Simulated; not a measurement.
The slice is one period of a {100} plane through atoms; its size isn't given.

All values below come from r2SCAN (plane waves to 500 eV, PAW, scalar-relativistic). These are valence fields of a PAW run, semicore shells included where kept as valence: close to a nucleus they are smooth pseudo fields.

```
|9999887744221100000000000000112244778899|
|9988776644221100000000000000112244667788|
|7777664433111100111111111100111133446677|
|5544443322111111111111111111111122334444|
|3322221111111111222222222211111111112222|
|1111111111112222223333332222221111111111|
|0000000011112233333344333333221111000000|
|0000001111222233444444444433222211110000|
|0000001111223333445555554433332211110000|
|0000001111223344445566554444332211110000|
|0000001111223333445555554433332211110000|
|0000001111222233444444444433222211110000|
|0000000011112233333344333333221111000000|
|1111111111112222223333332222221111111111|
|3322221111111111222222222211111111112222|
|5544443322111111111111111111111122334444|
|7777664433111100111111111100111133446677|
|9988776644221100000000000000112244667788|
|9999887744221100000000000000112244778899|
|9999997755331100000000000000113355779999|
```
Scale: ten equal steps from -1.49 (start of '0') to 1.32 (end of '9'), in the order '0123456789'. Values: log₁₀ of the valence density in e/Å³. The map has 20 points along u (two characters each, u = 0 at the left) and 20 along v (v = 0 in the bottom row). The scale is logarithmic, as a density can span decades between atoms and voids.

```
|xxxxxx665522000000000000000000225566xxxx|
|xxxxxx664400000000112211000000004466xxxx|
|6666664411000000225566552200000011446666|
|5555441100000022779999997722000000114455|
|2222000000002277999999999977220000000022|
|0000000000227799999999999999772200000000|
|0000000022779999999999999999997722000000|
|0000002277999999xxxxxxxxxx99999977220000|
|0000115599999999xxxxxxxxxx99999999551100|
|0000226699999999xxxxxxxxxx99999999662200|
|0000115599999999xxxxxxxxxx99999999551100|
|0000002277999999xxxxxxxxxx99999977220000|
|0000000022779999999999999999997722000000|
|0000000000227799999999999999772200000000|
|2222000000002277999999999977220000000022|
|5555441100000022779999997722000000114455|
|6666664411000000225566552200000011446666|
|xxxxxx664400000000112211000000004466xxxx|
|xxxxxx665522000000000000000000225566xxxx|
|xxxxxx665522000000000000000000225566xxxx|
```
Scale: ten equal steps from 0.01 (start of '0') to 1.00 (end of '9'), in the order '0123456789'. Values: electron localisation function (ELF). The map has 20 points along u (two characters each, u = 0 at the left) and 20 along v (v = 0 in the bottom row). Points within 0.5 Å of a nucleus are blanked (x), as the pseudised field means little there.

Task: Which relaxed crystal do these maps come from?
A) LiH (rock salt)
B) hypothetical BeTe (rock salt)
C) NaH (rock salt)
D) ZrC (rock salt)

Result: C, NaH (rock salt). Atoms on the slice: Na at (0.00, 0.00); H at (0.50, 0.50)

All were relaxed with their symmetry unable to fall. BeTe was placed on the rocksalt prototype; in this space group it isn't among the measured cells at hand, so it is a hypothetical phase, unless it forms under other conditions; the measured ambient cells at hand have space group No. 216. Spin-orbit coupling is left out. ZrC is run without spin polarisation.
